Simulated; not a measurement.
Data:

HfO2:
```cif
data_Hf4O8
_chemical_formula_sum 'Hf4 O8'
_space_group_name_H-M_alt 'P 1'
_space_group_IT_number 1
_cell_length_a 5.11450
_cell_length_b 5.18095
_cell_length_c 5.29603
_cell_angle_alpha 90.000
_cell_angle_beta 99.469
_cell_angle_gamma 90.000
loop_
_space_group_symop_operation_xyz
  'x, y, z'
loop_
_atom_site_label
_atom_site_type_symbol
_atom_site_fract_x
_atom_site_fract_y
_atom_site_fract_z
_atom_site_occupancy
Hf1 Hf 0.27618 0.04180 0.20822 1
Hf2 Hf 0.72382 0.54180 0.29178 1
Hf3 Hf 0.72382 0.95820 0.79178 1
Hf4 Hf 0.27618 0.45820 0.70822 1
O1 O 0.06991 0.33348 0.34425 1
O2 O 0.93009 0.83348 0.15575 1
O3 O 0.93009 0.66652 0.65575 1
O4 O 0.06991 0.16652 0.84425 1
O5 O 0.44798 0.75762 0.47851 1
O6 O 0.55202 0.25762 0.02149 1
O7 O 0.55202 0.24238 0.52149 1
O8 O 0.44798 0.74238 0.97851 1
```

This is the r²SCAN-relaxed structure.

**Question.** All from plane-wave PAW r²SCAN, unless another level is named. Give the Bader charges.

**Answer.** Hf +2.73, O -1.39 to -1.34 e.

Space group P2_1/c. The r²SCAN relaxation kept the symmetry of its start. No spin polarisation was allowed. Spin–orbit coupling is left out wherever it is not named.

Potentials: the later of the program's two PAW sets.
